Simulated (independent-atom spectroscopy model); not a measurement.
**X-ray reflectivity of SnO₂ / MoSe₂ / SiO₂**

Calculated: specular X-ray reflectivity by Parratt recursion with Névot-Croce roughness and Henke factors; no beam divergence or background; θ is the grazing angle of incidence, not 2θ. Photon energy 8047.8 eV; layers from the top.

| layer | density (g/cm³) | thickness (nm) | roughness of its top (nm) |
| --- | --- | --- | --- |
| SnO₂ | 6.48 | 6.97 | 0.15 |
| MoSe₂ | 6.16 | 45.4 | 0.38 |
| SiO₂ | 2.2 | substrate | 0.63 |

(θ (°), log₁₀ R): (0.070, -0.01), (0.090, -0.02), (0.110, -0.02), (0.130, -0.03), (0.150, -0.03), (0.170, -0.04), (0.190, -0.05), (0.210, -0.05), (0.230, -0.06), (0.250, -0.07), (0.270, -0.09), (0.290, -0.11), (0.310, -0.15), (0.330, -0.26), (0.350, -0.50), (0.370, -0.87), (0.390, -0.76), (0.410, -1.11), (0.430, -1.13), (0.450, -1.08), (0.470, -1.57), (0.490, -1.41), (0.510, -1.36), (0.530, -1.82), (0.550, -1.83), (0.570, -1.61), (0.590, -1.90), (0.610, -2.33), (0.630, -1.96), (0.650, -1.97), (0.670, -2.47), (0.690, -2.48), (0.710, -2.16), (0.730, -2.34), (0.750, -2.90), (0.770, -2.56), (0.790, -2.36), (0.810, -2.64), (0.830, -3.06), (0.850, -2.63), (0.870, -2.52), (0.890, -2.84), (0.910, -3.11), (0.930, -2.73), (0.950, -2.66), (0.970, -2.97), (0.990, -3.19), (1.010, -2.85), (1.030, -2.80), (1.050, -3.10)

The reflectivity stays below one half from 0.35° on. Away from its ends the grid shows 10 minima deeper than 0.02 in log₁₀ R, and log₁₀ R is -3.1 at 1.05°.
